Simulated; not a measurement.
Q: Each is relaxed and computed with DFT-PBE with PAW potentials. Which is the only metal?
(A) SiSe2, anatase
(B) Si2Ni, Cmcm (Si on 4c, Si on 4c, Ni on 4c)
(C) SiGe, Pmma (Si on 2e, Si on 2f, Ge on 2e, Ge on 2f)
(D) SiO2, rutile

A: B, Si2Ni, Cmcm (Si on 4c, Si on 4c, Ni on 4c). Si2Ni: metal; SiSe2: gap 0.31 eV (indirect); SiO2: gap 5.04 eV (direct); SiGe: gap 0.37 eV (indirect). Constructed cells (a structure type filled with these elements, in neither database checked): Si2Ni, Cmcm (Si on 4c, Si on 4c, Ni on 4c); SiSe2, anatase. Typed or built starts, not in the databases checked: SiGe, Pmma (Si on 2e, Si on 2f, Ge on 2e, Ge on 2f). Not the usual ambient phase: Si2Ni, Cmcm (Si on 4c, Si on 4c, Ni on 4c); SiO2, rutile. Began spin-polarised and lost the moments: Si2Ni, Cmcm (Si on 4c, Si on 4c, Ni on 4c). All cells were relaxed under the symmetry of their starts (and spin orders); stability against distortions was not tested throughout. Spin–orbit coupling is left out wherever it is not named.

Potentials: the later of the program's two PAW sets.
